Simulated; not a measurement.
One stationary structure of VN. Computed with PBEsol (plane waves to 420 eV, PAW, scalar-relativistic).

```
CELL_PARAMETERS angstrom
      2.71787     0.00000     0.00000
     -1.35893     2.35374     0.00000
      0.00000     0.00000     5.25917
ATOMIC_POSITIONS crystal
  V  0.00000 0.00000 0.00000
  V  0.00000 0.00000 0.50000
  N  0.33333 0.66667 0.25000
  N  0.66667 0.33333 0.75000
```

Question: Determine the symmetry and give the standard cell with its independent sites.

Answer: Space group P6₃/mmc (No. 194); a = 2.718 Å, b = 2.718 Å, c = 5.259 Å, α = 90.00°, β = 90.00°, γ = 120.00°

```csv
atom,site,symmetry,x,y,z
V,2a,-3m.,0.0000,0.0000,0.0000
N,2c,-6m2,0.3333,0.6667,0.2500
```

This is the NiAs type.

Question: Give the shortest distances between elements (the closest pairs, up to four, under 3.6 Å).

Answer: N–V 2.05 Å; V–V 2.63 Å; N–N 2.72 Å.

```yaml
volume_per_atom: 8.41 Å³
band_gap: zero (metallic)
Density of states at the Fermi level: about 0.51 states/eV/atom (0.05 eV Fermi–Dirac broadening, 20×20×9 k-mesh)
magnetic_moment: zero (the starting moments vanished)
```

No spin polarisation in the result: the starting moments vanished.

The run could not lose the symmetry of its start; a randomly shaken copy of 8 atoms returns to this structure.

All atoms sit on sites fixed by symmetry, so only the cell could relax.

The first start was generated by placing the elements on the sites of a structure type. Materials Project lists a structure of VN in the same space group, P6₃/mmc (No. 194); the sites were not compared with it, nor with measured phases. Known forms of VN include space group No. 225.
